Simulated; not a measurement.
Formation energy of RaHg2, relaxed from a MoPt2-type start to space group I4/mmm (read at 0.02 Å)

Method: PBE, scalar-relativistic; no spin polarisation; PAW, 600 eV, 12×12×12 k-mesh, Gaussian smearing of 0.05 eV. The datasets are the program's generated set soft_2.

This is a trial structure made by placing the elements on a prototype's sites, so it needn't be the stable form.

Symmetry: I4/mmm, No. 139, tetragonal system. Conventional cell: a = 4.379 Å, b = 4.379 Å, c = 11.064 Å, α = 90.00°, β = 90.00°, γ = 90.00°. Ra (site symmetry 4/mmm) is surrounded by 10 Hg at 3.59 to 3.65 Å. Hg (site symmetry 4mm) has 5 Hg at 3.51 to 3.88 Å and 5 Ra at 3.59 to 3.65 Å as nearest neighbours. (Shells end 15 % past the nearest neighbour.)

The elements were computed in their standard states with the same datasets, cutoff and functional (metals past bismuth relaxed, though not below 94.5 % of their measured volumes, the rest of the way estimated from pressure and bulk modulus). Absolute energies hang on the potentials; compare differences alone.

Energy of the relaxed cell (3 atoms, smearing extrapolated to zero): -42986.333 eV. Elements, in eV/atom: Ra -15358.192, Hg -13813.445.

**Question.** What is the formation energy?

**Answer.** [-42986.333 − (1 × -15358.192 + 2 × -13813.445)] / 3 = -0.42 eV/atom, or -40 kJ per mole of atoms.

The value is for 0 K, without zero-point energy. A negative value shows stability against the elements alone, not against other compounds or structures.

For elements this heavy, spin–orbit coupling would shift levels and gaps; it isn't included here.

Time and hardware: the PBE single point behind this (3 atoms in its input) took 7.4 min of wall time on 2 threads (processor not recorded). The program was a development build.
